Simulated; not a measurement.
ScCuO$_{2}$:
```
CELL_PARAMETERS angstrom
      1.60109     0.92439     5.64424
     -1.60109     0.92439     5.64424
      0.00000    -1.84878     5.64424
ATOMIC_POSITIONS crystal
  Sc 0.50000 0.50000 0.50000
  Cu 0.00000 0.00000 0.00000
  O  0.89300 0.89300 0.89300
  O  0.10700 0.10700 0.10700
```

Relaxed with PBEsol.

**Question.** Decompose the optical modes at the zone centre into irreducible representations, and say which are infrared and Raman allowed.

**Answer.** Point group -3m: Γ_opt = A1g + 2A2u + Eg + 2Eu. Infrared: A2u, Eu. Raman: A1g, Eg.

**Question.** Assign frequencies (DFPT, PBEsol in a plane-wave PAW code; without the LO–TO term).

**Answer.** Eu 134, A2u 334, Eu 349, Eg 386, A2u 631, A1g 693 cm⁻¹.

Space group R-3m. The first step of the workflow began from a Materials Project structure, measured or hypothetical; the Crystallography Open Database files this formula in space group No. 166, but the cells were not matched. Its standing as an ambient phase is unchecked. Symmetry was held in the PBEsol relaxation; of distortions, only those at the zone centre were tested. No spin polarisation was allowed. No Hubbard U is applied.

Potentials: the later of the program's two PAW sets.
